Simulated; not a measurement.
## PaRhSi (BaPtSb-type structure)

Level of theory: DFT, PBEsol, scalar-relativistic, collinear spin; plane waves to 420 eV with PAW datasets, Γ-centred 8×8×10 mesh, 0.05 eV Gaussian smearing; PAW files: the program's generated set soft_2.

```cif
data_structure
_symmetry_space_group_name_H-M 'P-6m2'
_symmetry_Int_Tables_number 187
_cell_length_a 4.2728
_cell_length_b 4.2728
_cell_length_c 3.3982
_cell_angle_alpha 90.000
_cell_angle_beta 90.000
_cell_angle_gamma 120.000
_cell_volume 53.73
loop_
_atom_site_label
_atom_site_type_symbol
_atom_site_symmetry_multiplicity
_atom_site_Wyckoff_symbol
_atom_site_fract_x
_atom_site_fract_y
_atom_site_fract_z
_atom_site_occupancy
Pa1 Pa 1 a 0.00000 0.00000 0.00000 1
Rh1 Rh 1 f 0.66667 0.33333 0.50000 1
Si1 Si 1 d 0.33333 0.66667 0.50000 1
```

The cell came from substitution into a structure type; whether the compound takes it is for experiment to say.

Magnetic state: non-magnetic, site spin moments none.

**Question.** Which orbitals carry the states at the Fermi level, and how many states are there?

**Answer.** Within 0.1 eV of it: Pa 5f 48 %, Pa 6d 28 %, Rh 4d 13 % (shares among the projected shells). The density of states at the Fermi level is about 1.5 states/eV per cell, averaged over 0.3 eV.

Density of states (tetrahedra, averaged over 0.4 eV; states/eV per cell of 3 atoms; energy in eV from the Fermi level; projections on Löwdin-orthogonalised atomic orbitals, summed over sites):

```csv
E,total,Pa 5f up,Pa 5f down,Rh 4d up,Rh 4d down,Pa 6d up
-7.65,0.6,0.0,0.0,0.0,0.0,0.1
-7.25,0.1,0.0,0.0,0.0,0.0,0.0
-6.85,0.0,0.0,0.0,0.0,0.0,0.0
-6.45,0.0,0.0,0.0,0.0,0.0,0.0
-6.05,0.0,0.0,0.0,0.0,0.0,0.0
-5.65,0.0,0.0,0.0,0.0,0.0,0.0
-5.25,0.6,0.0,0.0,0.1,0.1,0.1
-4.85,2.8,0.0,0.0,0.5,0.5,0.3
-4.45,3.2,0.0,0.0,0.6,0.6,0.3
-4.05,2.5,0.0,0.0,0.7,0.7,0.2
-3.65,3.9,0.1,0.1,1.2,1.2,0.2
-3.25,3.2,0.1,0.1,1.2,1.2,0.2
-2.85,6.0,0.1,0.1,2.2,2.2,0.3
-2.45,3.4,0.1,0.1,1.1,1.1,0.2
-2.05,2.2,0.1,0.1,0.6,0.6,0.2
-1.65,2.0,0.1,0.1,0.4,0.4,0.2
-1.25,3.3,0.3,0.3,0.6,0.6,0.3
-0.85,3.4,0.4,0.4,0.5,0.5,0.3
-0.45,2.5,0.4,0.4,0.2,0.2,0.3
-0.05,1.6,0.3,0.3,0.1,0.1,0.2
0.35,2.2,0.7,0.7,0.1,0.1,0.2
0.75,6.8,2.7,2.7,0.2,0.2,0.3
1.15,13.0,5.4,5.4,0.5,0.5,0.4
1.55,10.8,4.3,4.3,0.3,0.3,0.4
1.95,3.6,1.0,1.0,0.1,0.1,0.5
2.35,1.5,0.3,0.3,0.1,0.1,0.3
2.75,1.3,0.2,0.2,0.1,0.1,0.3
3.15,1.1,0.1,0.1,0.1,0.1,0.2
3.55,2.3,0.1,0.1,0.1,0.1,0.7
3.95,1.9,0.1,0.1,0.1,0.1,0.6
4.35,1.5,0.1,0.1,0.0,0.0,0.4
4.75,1.4,0.1,0.1,0.0,0.0,0.3
5.15,1.7,0.1,0.1,0.1,0.1,0.3
5.55,1.9,0.0,0.0,0.1,0.1,0.3
5.95,2.0,0.0,0.0,0.1,0.1,0.4
```

Scalar-relativistic only: spin–orbit splittings of the heavy atoms' levels are missing. The starting moments died out; a magnetic state reached from other starts isn't excluded.

Time and hardware: a run of the calculation behind this (3 atoms in its input, 2 SCF iterations) needed 11 s (wall time) on 4 threads (processor not recorded). The program was a development build.
